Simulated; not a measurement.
**Cd3SeS2 and its competing phases**

Theory: DFT PBE, scalar-relativistic, plane waves, PAW. All cells share a 420 eV cutoff and Γ-centred k meshes spaced about 0.3 Å⁻¹ or finer (0.25 for metals, 2π included). No spin polarisation.

Energies over the elements count from the elements' standard structures at the same level, with no fitted energy shifts.

All energies are static (0 K, no zero-point motion). The reference forms of S and Se are held partly by dispersion forces, which this level lacks.

The competitors are the elements and 6 reference phases of this chemical system (from databases or known types: Cd2S, Cd2SeS, CdS, CdS2, CdSe, CdSe2), relaxed at the same level; other known phases may be missing.

The candidate was reached from: a cell proposed by chemical analogy.

```cif
data_structure
_symmetry_space_group_name_H-M 'P 1'
_symmetry_Int_Tables_number 1
_cell_length_a 7.3750
_cell_length_b 7.3750
_cell_length_c 6.9343
_cell_angle_alpha 90.000
_cell_angle_beta 90.000
_cell_angle_gamma 59.983
_cell_volume 326.58
loop_
_atom_site_label
_atom_site_type_symbol
_atom_site_fract_x
_atom_site_fract_y
_atom_site_fract_z
_atom_site_occupancy
Cd1 Cd 0.48985 0.16650 0.62963 1
Cd2 Cd 0.51015 0.83350 0.12963 1
Cd3 Cd 0.82289 0.17711 0.11387 1
Cd4 Cd 0.17711 0.82289 0.61387 1
Cd5 Cd 0.83350 0.51015 0.62963 1
Cd6 Cd 0.16650 0.48985 0.12963 1
Se1 Se 0.83008 0.16992 0.50025 1
Se2 Se 0.16992 0.83008 0.00025 1
S1 S 0.49650 0.16673 0.00081 1
S2 S 0.50350 0.83327 0.50081 1
S3 S 0.83327 0.50350 0.00081 1
S4 S 0.16673 0.49650 0.50081 1
```

Question: Is it stable, and against what?

Answer: Too close to call. Its formation energy is -0.648 eV/atom. The lowest competing mixture at this composition is this:

| phase | space group | source | share of atoms | ΔE_f (eV/atom) |
| --- | --- | --- | --- | --- |
| CdS | P6_3mc (No. 186) | COD | 0.6667 | -0.660 |
| CdSe | F-43m (No. 216) | Materials Project | 0.3333 | -0.633 |

The mixture lies at -0.651 eV/atom, and the candidate lies level with it within the noise. The candidate matches no cell in the subsets of the Crystallography Open Database and the Materials Project at hand.
